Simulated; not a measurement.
SiO2:
```
SiO2
1.0
    4.94828     0.00000     0.00000
   -2.47414     4.28534     0.00000
    0.00000     0.00000     5.44127
Si O
3 6
Direct
  0.00000   0.47027   0.33333
  0.52973   0.52973   0.00000
  0.47027   0.00000   0.66667
  0.14537   0.73288   0.54797
  0.26712   0.41249   0.21464
  0.58751   0.85463   0.88130
  0.73288   0.14537   0.45203
  0.41249   0.26712   0.78536
  0.85463   0.58751   0.11870
```

Cartesian axes are those of the cell as given.

Q: Give the high-frequency dielectric tensor and the Born effective charge tensors of the independent atoms from DFPT, plane-wave PAW PBEsol.

A: 
ε∞:
```
2.49  0.00  0.00
0.00  2.49  0.00
0.00  0.00  2.52
```
Z* of atom 1 (Si), rows: field, columns: displacement, in e:
```
 3.51   0.29   0.27
 0.29   3.17   0.16
-0.23  -0.13   3.46
```
Z* of atom 4 (O), rows: field, columns: displacement, in e:
```
-1.31  -0.54  -0.35
-0.48  -2.03  -0.74
-0.29  -0.78  -1.73
```

Space group P3_221. Symmetry was held in the PBEsol relaxation.

Potentials: the earlier of the program's two PAW sets. The files were generated under PBE; for other functionals the program regenerates the frozen cores, and for LDA and PBEsol the local potential too.
